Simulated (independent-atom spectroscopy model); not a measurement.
X-ray reflectivity of SrTiO₃ / Fe / ZnO / SiO₂ / Si

Simulated: specular X-ray reflectivity by Parratt recursion with Névot-Croce roughness and Henke factors; no beam divergence or background; θ is the grazing angle of incidence, not 2θ. Photon energy 8047.8 eV; layers from the top.

| layer | density (g/cm³) | thickness (nm) | roughness of its top (nm) |
| --- | --- | --- | --- |
| SrTiO₃ | 4.82 | 23.9 | 0.8 |
| Fe | 7.7 | 34.5 | 0.74 |
| ZnO | 5.19 | 4.92 | 0.36 |
| SiO₂ | 1.97 | 21.5 | 0.18 |
| Si | 2.33 | substrate | 0.59 |

```tsv
θ (°)	log₁₀ R
0.06	-0.01
0.07	-0.01
0.08	-0.01
0.09	-0.01
0.1	-0.01
0.11	-0.02
0.12	-0.02
0.13	-0.02
0.14	-0.02
0.15	-0.02
0.16	-0.03
0.17	-0.03
0.18	-0.03
0.19	-0.03
0.2	-0.04
0.21	-0.04
0.22	-0.04
0.23	-0.05
0.24	-0.05
0.25	-0.06
0.26	-0.07
0.27	-0.08
0.28	-0.09
0.29	-0.11
0.3	-0.15
0.31	-0.22
0.32	-0.39
0.33	-0.98
0.34	-1.59
0.35	-0.64
0.36	-0.46
0.37	-0.47
0.38	-0.59
0.39	-0.83
0.4	-1.20
0.41	-1.80
0.42	-3.63
0.43	-2.14
0.44	-1.70
0.45	-1.53
0.46	-1.44
0.47	-1.38
0.48	-1.37
0.49	-1.41
0.5	-1.52
0.51	-1.67
0.52	-1.86
0.53	-2.12
0.54	-2.50
0.55	-2.94
0.56	-3.04
0.57	-3.02
0.58	-2.88
0.59	-2.50
0.6	-2.18
0.61	-2.02
0.62	-2.00
0.63	-2.09
0.64	-2.25
0.65	-2.38
```

The reflectivity stays below one half from 0.32° on. Away from its ends the grid shows 3 minima deeper than 0.02 in log₁₀ R, and log₁₀ R is -2.4 at 0.65°.
